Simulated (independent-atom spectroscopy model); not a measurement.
Simulated ion backscattering from a thin film (Rutherford cross sections with L'Ecuyer screening, mean atomic weights, no energy loss or resonances); ideal resolution, and atoms about as light as the ion give no peak. Conditions: 0.2 MeV ¹H ions, scattering angle 170°.

Problem. Which composition gives this spectrum?

| energy (keV) | relative intensity |
| --- | --- |
| 150.3 | 6.3 |
| 188.9 | 81.7 |
| 193.2 | 100.0 |

In this model the signal per atom, relative to the largest, is 0.0211 for the peak at 150.3, 0.409 for the peak at 188.9, 1.00 for the peak at 193.2.

A. InGa₂N₃
B. In₂Ga₂N₃
C. In₃GaN₄
D. In₂GaN₃

Solution. A. Assignments: 150.3 N, 188.9 Ga, 193.2 In. Intensity over signal per atom gives N 6.3/0.0211 ≈ 300, Ga 81.7/0.409 ≈ 200, In 100.0/1.00 ≈ 100, in the ratio 3 : 2 : 1.
